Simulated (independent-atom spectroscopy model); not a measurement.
KNa₄Cl₅: electron backscattering and penetration

Material: KNa₄Cl₅, density 2.18 g/cm³ (from a DFT-relaxed cell). Monte Carlo simulation with 6000 electron tracks, free-atom Dirac elastic cross sections and the Joy-Luo stopping power; no straggling, secondaries or channelling.

Input settings:

```yaml
task: "sem"
elements: ["K", "Na", "Cl"]
counts: [1, 4, 5]
density: 2.18   # g/cm^3
beam_energy: [2, 3, 25]   # keV
tilt: 45   # deg
```

Beam tilt 45° from the normal.

| beam (keV) | backscatter coefficient | mean exit energy / beam energy | depth holding 99 % of tracks (nm) | median deposition depth (nm) | radius holding 90 % of exits (nm) |
| --- | --- | --- | --- | --- | --- |
| 2 | 0.30 | 0.66 | 85 | 24 | 56 |
| 3 | 0.30 | 0.67 | 160 | 47 | 110 |
| 25 | 0.29 | 0.68 | 5600 | 1700 | 3900 |

Run: 0.91 s of CPU time on 1 thread of Intel(R) Xeon(R) Processor @ 2.60GHz (shared host), peak memory 0.87 GiB.
